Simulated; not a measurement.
Data:

TiS2:
```cif
data_S4Ti2
_chemical_formula_sum 'Ti2 S4'
_space_group_name_H-M_alt 'P 1'
_space_group_IT_number 1
_cell_length_a 5.90361
_cell_length_b 5.90361
_cell_length_c 3.40296
_cell_angle_alpha 90.000
_cell_angle_beta 90.000
_cell_angle_gamma 90.000
loop_
_space_group_symop_operation_xyz
  'x, y, z'
loop_
_atom_site_label
_atom_site_type_symbol
_atom_site_fract_x
_atom_site_fract_y
_atom_site_fract_z
_atom_site_occupancy
Ti1 Ti 0.00000 0.00000 0.00000 1
Ti2 Ti 0.50000 0.50000 0.50000 1
S1 S 0.30183 0.30183 0.00000 1
S2 S 0.80183 0.19817 0.50000 1
S3 S 0.19817 0.80183 0.50000 1
S4 S 0.69817 0.69817 0.00000 1
```

This is the PBE-relaxed structure.

All from DFT-PBE with PAW potentials, unless another level is named. Give the electronic character.

metallic (no gap).

Give the density of states at the Fermi level.

0.04 states/eV per atom (mean over ±0.08 eV).

Give the formation energy from the elements (no fitted shifts).

-1.18 eV/atom.

Space group P4_2/mnm (rutile). The cell is a constructed one: a structure type filled with these elements; neither database checked (COD, Materials Project) lists it. It is not the phase usual at ambient conditions (space group No. 164). The cell was relaxed with PBE under the symmetry of its start; its stability against distortions is not shown here. No spin polarisation was allowed. A small band overlap can be real or an error of a semilocal functional. The references are the lowest solids computed at this level, not always the standard phases.

Potentials: the later of the program's two PAW sets.
